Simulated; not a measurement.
```xyz
6
Lattice="2.5952 0.0000 0.0000 -1.2976 2.2475 0.0000 0.0000 0.0000 5.7989" Properties=species:S:1:pos:R:3 pbc="T T T"
B      1.2976     0.0000     2.8994
B     -0.6488     1.1237     0.9665
B      0.6488     1.1237     4.8324
N      1.2976     0.0000     0.0000
N     -0.6488     1.1237     3.8659
N      0.6488     1.1237     1.9330
```

### Question
Find the space group, the conventional cell and the occupied Wyckoff positions.

### Answer
Hexagonal, point group 622, Pearson symbol hP6; the primitive cell holds 6 atoms. Sites, in one of the equivalent choices of origin:

Space group P6₂22 (No. 180); a = b = 2.595 Å, c = 5.799 Å, α = β = 90.00°, γ = 120.00°

```tsv
atom	site	symmetry	x	y	z
B	3d	222	0.5000	0.0000	0.5000
N	3c	222	0.5000	0.0000	0.0000
```

Cell and atoms are relaxed ones (PBE+D3(BJ), not spin-polarised). The cell is a decorated prototype, which may or may not be a known phase. Worked out with spglib and pymatgen to 0.01 Å.
